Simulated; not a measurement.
Relaxed SnS2 (CdI2 type):

```
CELL_PARAMETERS angstrom
      3.66087     0.00000     0.00000
     -1.83044     3.17041     0.00000
      0.00000     0.00000     5.96417
ATOMIC_POSITIONS crystal
  Sn 0.00000 0.00000 0.00000
  S  0.33333 0.66667 0.24555
  S  0.66667 0.33333 0.75445
```

Method: r2SCAN+rVV10 (plane waves to 500 eV, PAW, scalar-relativistic). k mesh 8×8×5 (Γ-centred), Fermi-Dirac smearing 0.05 eV. SnS2 was relaxed with its symmetry unable to fall.

One atom of the cell was then moved (with its periodic images), all else fixed, and the forces (eV/Å) came out as:

```tsv
atom	Fx	Fy	Fz
Sn1	-0.880	0.000	0.000
S2	0.440	-0.093	0.103
S3	0.440	0.093	-0.103
```

Q: Which atom was moved, and by which vector (Å)?

A: Sn1, by (0.13, 0.00, 0.00), 0.13 Å in all.

(A displaced cell: forces are minus the slopes of the energy, force constants its curvatures, and phonons follow from these.)
